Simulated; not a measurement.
This input for zincblende-structured AcSb was spoiled on purpose:

```yaml
crystal:
  lattice:
    - [0.0, 3.7610774402, 3.7610774402]
    - [3.7610774402, 0.0, 3.7610774402]
    - [3.7610774402, 3.7610774402, 0.0]
  atoms:
    - { symbol: Ac, position: [0.0, 0.0, 0.0] }
    - { symbol: Sb, position: [0.25, 0.25, 0.25] }
basis:
  ecutwfc: 600
  ecutrho_ratio: 5
kpoints:
  mp_grid: { grid: [6, 6, 6] }
hamiltonian:
  xc: r2scan
scf:
  occupations: { method: gaussian, width: 0.05 }
  max_iter: 5
output:
  forces: true
  stress: true
```

Launched as:
```sh
dft run input.yaml --threads 2 --pin off --max-ram 3072MiB --backend cpu --events-out ev --progress --plain --runs-dir out
```

Q: What is wrong with it?

A: Too few SCF iterations. Against the sound input: scf.max_iter: 5.

What the program printed:

SCF trace (energy estimate counted from the last row):
```
iteration  ΔE (eV)  density residual (eV)
        1   -0.157                 1.30e0
        2    0.042                1.84e-1
        3    0.011                1.97e-2
        4  8.0e-04                9.17e-4
        5    0.000                2.66e-5
```

```
Error: did not converge after 5 iterations: dr2 = 2.66e-5 (threshold 1.06e-7), under the density mixer `msr1`, which `scf.mixing.algorithm: auto` chose by the deck's other keys (type `scf.mixing.algorithm: msr1` to keep it); raise `scf.max_iter`, which need not help a stalled SCF, or adjust the mixing (`scf.mixing`) or, under a smearing, its width (`scf.occupations.width`, in either direction: another width is another result); this SCF holds its density and magnetisation to the symmetry operations that it keeps, and cannot end on a state that breaks one of them: if the state sought breaks one, re-run with `crystal.symmetry.detect: false`, without `crystal.symmetry.time_reversal: true`, on a non-collinear deck whose state breaks time reversal, with `crystal.symmetry.time_reversal: false` beside it (there exact exchange or a DFT+U term alone can polarise the run; a magnetic state wants starting …
```

The run ended without convergence. Run time: 4.7 s on 2 threads of Arm Neoverse V1, with other jobs on the host, peak memory 0.78 GiB. The run before the change (r²SCAN, 600 eV, 6×6×6 mesh) gave:

```tsv
run	P (GPa)	gap on the mesh (eV)	cell moment (μB)	largest force component (eV/Å)
sound	0.0	1.62	–	0.000
```

The start was a prototype's sites filled with these elements, not a measured cell.

Of that run: Kohn–Sham gaps of semilocal functionals lie under measured ones, often by a third or more.
